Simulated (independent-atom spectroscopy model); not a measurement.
X-ray reflectivity of AlAs / InP / Si

Simulated: specular X-ray reflectivity by Parratt recursion with Névot-Croce roughness and Henke factors; no beam divergence or background; θ is the grazing angle of incidence, not 2θ. Photon energy 17479.3 eV; layers from the top.

```csv
layer,density (g/cm³),thickness (nm),roughness of its top (nm)
AlAs,3.36,10.7,0.42
InP,4.42,6.17,0.45
Si,2.33,substrate,0.21
```

```
θ (°)  log₁₀ R
 0.08    -0.04
 0.11    -0.15
 0.14    -0.80
 0.17    -2.60
  0.2    -1.56
 0.23    -1.80
 0.26    -2.72
 0.29    -3.15
 0.32    -2.73
 0.35    -3.04
 0.38    -3.63
 0.41    -3.25
 0.44    -3.22
 0.47    -3.76
  0.5    -4.95
 0.53    -3.73
 0.56    -3.63
 0.59    -4.04
 0.62    -5.07
 0.65    -4.40
 0.68    -4.30
 0.71    -4.89
 0.74    -5.14
 0.77    -4.48
  0.8    -4.47
 0.83    -5.06
 0.86    -6.17
 0.89    -4.93
 0.92    -4.86
 0.95    -5.38
 0.98    -6.39
 1.01    -5.35
 1.04    -5.32
 1.07    -6.04
  1.1    -6.28
 1.13    -5.47
 1.16    -5.45
 1.19    -6.00
 1.22    -6.87
 1.25    -5.90
 1.28    -5.86
 1.31    -6.46
 1.34    -7.10
 1.37    -6.17
  1.4    -6.14
 1.43    -6.67
 1.46    -6.92
 1.49    -6.35
 1.52    -6.33
 1.55    -6.78
 1.58    -7.20
 1.61    -6.71
 1.64    -6.69
 1.67    -7.11
  1.7    -7.32
 1.73    -6.91
 1.76    -6.88
 1.79    -7.20
 1.82    -7.36
 1.85    -7.12
```

The reflectivity stays below one half from 0.14° on. Away from its ends the grid shows 15 minima deeper than 0.02 in log₁₀ R, and log₁₀ R is -7.1 at 1.85°.
